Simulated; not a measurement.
Ni: computed property card

Ni:
```yaml
crystal:
  lattice:
    - [2.30473, 0.00000, 0.00000]
    - [0.00000, 2.30473, 0.00000]
    - [0.00000, 0.00000, 2.30473]
  atoms:
    - { symbol: Ni, position: [0.00000, 0.00000, 0.00000], spin: 0.9 }
```

Space group Pm-3m (No. 221), simple cubic; conventional cell a = b = c = 2.305 Å, α = β = γ = 90.00°.

Method: plane-wave PAW r²SCAN. The cell and atoms are relaxed at this level. Other levels are named where they apply.

Cell and energy:

```yaml
volume_per_atom: 12.24 Å³
density: 7.96 g/cm³
```

Electronic structure:

```yaml
electronic_character: metallic (no gap)
Density of states at the Fermi level: 1.8 states/eV per atom (mean over ±0.08 eV)
```

Magnetism:

```yaml
magnetic_order: ferromagnetic
net_moment: 0.83 μB per atom
```

Mechanics:

```yaml
Bulk modulus (Birch–Murnaghan fit): 154 GPa
Pressure derivative B′: 3.5
Elastic constants (relaxed ions, GPa): C11 = 335, C12 = 64.7, C44 = -35.0
mechanical_stability: unstable (C has a negative eigenvalue)
```

The cell is a constructed one: a structure type filled with these elements; neither database checked (COD, Materials Project) lists it. It is not the phase usual at ambient conditions (space group No. 225). The cell was relaxed with r²SCAN under the symmetry of its start. Magnetic state: ferromagnetic, chosen from 3 collinear starts compared on coarse meshes (ties went to the first, and starts can fall back to one state), not a proven ground state. Other orbital occupations within this spin state were not tried. For itinerant 3d metals, meta-GGAs of the SCAN family and hybrids are commonly reported to give too large moments. As this level gives no gap, shear constants depend on the k-mesh and smearing (Fermi–Dirac, 0.1 eV here).

Potentials: the later of the program's two PAW sets.
